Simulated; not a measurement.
Si$_{3}$N$_{4}$ in space group P6_3/m (No. 176; Si on 6h, N on 6h, N on 2c) at seven volumes, the unnamed program at the r²SCAN level (PAW), shape and atoms relaxed at each. One row is withheld.

```tsv
V (Å³/atom)	P (GPa)	gap on the k-mesh (eV)
9.462	28.58	5.34
9.774	?	?
10.086	8.21	5.11
10.398	-0.01	5.00
10.710	-7.12	4.89
11.021	-13.28	4.78
11.333	-18.61	4.49
```

Task: Fit the shown pressures and predict the withheld one.

Result: P = (3/2)B₀(x^(7/2) − x^(5/2))[1 + (3/4)(B′ − 4)(x − 1)] with x = (V₀/V)^(2/3). Least squares on the six rows gives V₀ = 10.398 Å³/atom, B₀ = 254 GPa, B′ = 3.74. At V = 9.774, x = 1.0421 and P = 17.65 GPa. The run itself gave 17.67 GPa.

Task: Do the same for the gap.

Result: A parabola in y = ln(V/V₀) gives E_g = 5.02 + (-4.5)y + (-13)y² eV; at y = -0.0619 that is 5.25 eV. The run gave 5.23 eV. The parabola is a poor form here: the gap falls almost evenly from row to row up to 11.021 Å³/atom, then much faster to the last row. The fitted curvature comes mostly from that last row and doesn't describe the gap near V₀.

The cell was relaxed with r²SCAN under the symmetry of its start.

Potentials: the later of the program's two PAW sets.
